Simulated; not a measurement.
AgI (zinc blende) was relaxed and computed twice (plane waves, PAW), once with PBEsol and once with r²SCAN.

|  | run 1 | run 2 |
|---|---|---|
| cell | a = 6.450 Å, b = 6.450 Å, c = 6.450 Å, α = 90.00°, β = 90.00°, γ = 90.00° | a = 6.5765 Å, b = 6.5765 Å, c = 6.5765 Å, α = 90.00°, β = 90.00°, γ = 90.00° |
| gap (eV) | 1.20 | 1.82 |
| ΔH_f (eV/atom) | -0.19 | -0.31 |
| B₀ by P(V) fit (GPa) | 34.2 | 29.1 |
| K_Hill (GPa) | 34.3 | 29.1 |
| G_Hill (GPa) | 6.5 | 5.0 |
| ε∞ | 5.58 | 4.63 |
| electron conductivity mass (mₑ) | 0.15 | 0.20 |
| Θ_D (K) | 111 | 97.9 |

### Question
Which run used which functional?

### Answer
Run 1 is PBEsol, run 2 is r²SCAN.

All cells were relaxed under the symmetry of their starts (and spin orders); stability against distortions was not tested throughout. Rows with no word on spin ran without spin polarisation. Scalar-relativistic: spin–orbit coupling is off unless named, which matters more the heavier the elements.

Potentials: the later of the program's two PAW sets.

The program is a plane-wave DFT code.

Formation energies count from the lowest solids of the elements computed at the same level, not from gases.
